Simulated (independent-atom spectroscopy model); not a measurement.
**YbP: ion backscattering**

Material: YbP, density 7.92 g/cm³ (from a cell in the Crystallography Open Database). Simulated ion backscattering from a thin film (Rutherford cross sections with L'Ecuyer screening, mean atomic weights, no energy loss or resonances); ideal resolution, and atoms about as light as the ion give no peak.

Conditions: 2 MeV ⁴He ions, scattering angle 160°.

| energy (keV) | assignment | relative intensity | kinematic factor | cross section (b/sr) |
| --- | --- | --- | --- | --- |
| 1208 | P | 4.5 | 0.6040 | 0.300 |
| 1828 | Yb | 100.0 | 0.9142 | 6.65 |
